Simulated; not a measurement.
B₆P:
```
CELL_PARAMETERS angstrom
      2.98963     1.72606     3.94286
     -2.98963     1.72606     3.94286
      0.00000    -3.45213     3.94286
ATOMIC_POSITIONS crystal
  B  0.18389 0.71752 0.18389
  B  0.81611 0.28248 0.81611
  B  0.18389 0.18389 0.71752
  B  0.81611 0.81611 0.28248
  B  0.71752 0.18389 0.18389
  B  0.28248 0.81611 0.81611
  B  0.01277 0.32657 0.01277
  B  0.98723 0.67343 0.98723
  B  0.01277 0.01277 0.32657
  B  0.98723 0.98723 0.67343
  B  0.32657 0.01277 0.01277
  B  0.67343 0.98723 0.98723
  P  0.40514 0.40514 0.40514
  P  0.59486 0.59486 0.59486
```

Cartesian axes are those of the cell as given.

Problem. Give the high-frequency dielectric tensor and the Born effective charge tensors of the independent atoms from DFPT, DFT-r²SCAN with PAW potentials.

Solution. 
ε∞:
```
7.30  0.00  0.00
0.00  7.30  0.00
0.00  0.00  7.27
```
Z* of atom 1 (B), rows: field, columns: displacement, in e:
```
 0.06  -0.33   0.13
-0.33  -0.33  -0.08
 0.28  -0.16  -0.39
```
Z* of atom 7 (B), rows: field, columns: displacement, in e:
```
-0.05  -0.14  -0.20
-0.14  -0.21   0.12
-0.32   0.19   0.01
```
Z* of atom 13 (P), rows: field, columns: displacement, in e:
```
0.80  0.00  0.00
0.00  0.80  0.00
0.00  0.00  1.12
```

Static charges for comparison (Bader): B1 +0.12, B7 +0.14, P13 -0.81 e. Born charges measure polarisation by displacement and can exceed these by far.

Space group R-3m. The first step of the workflow began from a Materials Project structure, measured or hypothetical; the Crystallography Open Database copy checked does not list it. Its standing as an ambient phase is unchecked. The cell was relaxed with r²SCAN under the symmetry of its start; its stability against distortions is not shown here.

Potentials: the earlier of the program's two PAW sets. The files were generated under PBE; for other functionals the program regenerates the frozen cores, and for LDA and PBEsol the local potential too.
